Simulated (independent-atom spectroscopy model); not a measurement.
# X-ray reflectivity of HfO₂ / SiO₂

Simulated: specular X-ray reflectivity by Parratt recursion with Névot-Croce roughness and Henke factors; no beam divergence or background; θ is the grazing angle of incidence, not 2θ. Photon energy 10000 eV; layers from the top.

| layer | density (g/cm³) | thickness (nm) | roughness of its top (nm) |
| --- | --- | --- | --- |
| HfO₂ | 8.79 | 1.95 | 0.57 |
| SiO₂ | 2.2 | substrate | 0.26 |

```csv
θ (°),log₁₀ R
0.1,-0.04
0.15,-0.08
0.2,-0.71
0.25,-1.07
0.3,-1.30
0.35,-1.49
0.4,-1.64
0.45,-1.78
0.5,-1.91
0.55,-2.03
0.6,-2.15
0.65,-2.27
0.7,-2.38
0.75,-2.49
0.8,-2.61
0.85,-2.72
0.9,-2.84
0.95,-2.96
1,-3.08
1.05,-3.20
1.1,-3.33
1.15,-3.46
1.2,-3.59
1.25,-3.73
1.3,-3.88
1.35,-4.03
1.4,-4.19
1.45,-4.35
1.5,-4.52
1.55,-4.70
1.6,-4.87
1.65,-5.03
1.7,-5.18
1.75,-5.30
1.8,-5.38
1.85,-5.43
1.9,-5.45
1.95,-5.45
2,-5.45
2.05,-5.46
2.1,-5.46
2.15,-5.48
2.2,-5.50
2.25,-5.52
2.3,-5.55
2.35,-5.59
2.4,-5.63
2.45,-5.68
2.5,-5.73
2.55,-5.78
```

The reflectivity stays below one half from 0.2° on. Away from its ends the grid shows no minima deeper than 0.02 in log₁₀ R, and log₁₀ R is -5.8 at 2.55°.
